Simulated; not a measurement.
SbPd (CsCl type, Pm-3m), plane-wave PAW PBEsol, all energies at zero smearing, with the estimated change up to a 700 eV cutoff added, with one set of potentials and settings (totals compare only within such a set). Cell of 2 atoms (1 Pd, 1 Sb): -13315.425 eV.

```tsv
element	reference phase	E (eV/atom)
Pd	Fm-3m, 1 atoms in the cell	-6906.7071
Sb	R-3m, 2 atoms in the cell	-6408.1643
```

Formation energy per atom, worked out: (-13315.425 − 1×(-6906.7071) − 1×(-6408.1643))/2 = -0.277 eV/atom (-27 kJ per mol of atoms), at 0 K, without zero-point energy or fitted corrections.

A made-up cell: these elements were put on the sites of a structure type; neither database checked (COD, Materials Project) lists it. COD files the formula under space group No. 194. Whether it is the stable phase at ambient conditions was not checked. The PBEsol relaxation kept the symmetry of its start; whether a distortion lowers the energy is not shown. The run is not spin-polarised. The references are the lowest solids computed at this level, not always the standard phases. Scalar-relativistic: spin–orbit coupling is off unless named, which matters more the heavier the elements.

Potentials: the earlier of the program's two PAW sets. The files were generated under PBE; for other functionals the program regenerates the frozen cores, and for LDA and PBEsol the local potential too.
